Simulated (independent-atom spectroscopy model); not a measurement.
X-ray reflectivity of LiNbO₃ / BaTiO₃ / Si

Simulated: specular X-ray reflectivity by Parratt recursion with Névot-Croce roughness and Henke factors; no beam divergence or background; θ is the grazing angle of incidence, not 2θ. Photon energy 10000 eV; layers from the top.

```
 layer  density (g/cm³)  thickness (nm)  roughness of its top (nm)
LiNbO₃             4.56            12.5                       0.95
BaTiO₃             5.53            1.89                       0.63
    Si             2.33       substrate                        0.3
```

(θ (°), log₁₀ R): (0.100, -0.01), (0.150, -0.02), (0.200, -0.08), (0.250, -0.33), (0.300, -1.16), (0.350, -2.42), (0.400, -1.73), (0.450, -1.89), (0.500, -2.55), (0.550, -4.57), (0.600, -2.83), (0.650, -2.69), (0.700, -2.98), (0.750, -3.79), (0.800, -4.11), (0.850, -3.52), (0.900, -3.49), (0.950, -3.79), (1.000, -4.39), (1.050, -4.43), (1.100, -4.17), (1.150, -4.20), (1.200, -4.47), (1.250, -4.83), (1.300, -4.85), (1.350, -4.76), (1.400, -4.84), (1.450, -5.04), (1.500, -5.23), (1.550, -5.25), (1.600, -5.26), (1.650, -5.34), (1.700, -5.47), (1.750, -5.56), (1.800, -5.60), (1.850, -5.64), (1.900, -5.71), (1.950, -5.79), (2.000, -5.86), (2.050, -5.91), (2.100, -5.97), (2.150, -6.03), (2.200, -6.09), (2.250, -6.16), (2.300, -6.22), (2.350, -6.28), (2.400, -6.34), (2.450, -6.41), (2.500, -6.47), (2.550, -6.54), (2.600, -6.60), (2.650, -6.67), (2.700, -6.73), (2.750, -6.80), (2.800, -6.87), (2.850, -6.93), (2.900, -7.00), (2.950, -7.06), (3.000, -7.13), (3.050, -7.20)

The reflectivity stays below one half from 0.25° on. Away from its ends the grid shows 5 minima deeper than 0.02 in log₁₀ R, and log₁₀ R is -7.2 at 3.05°.
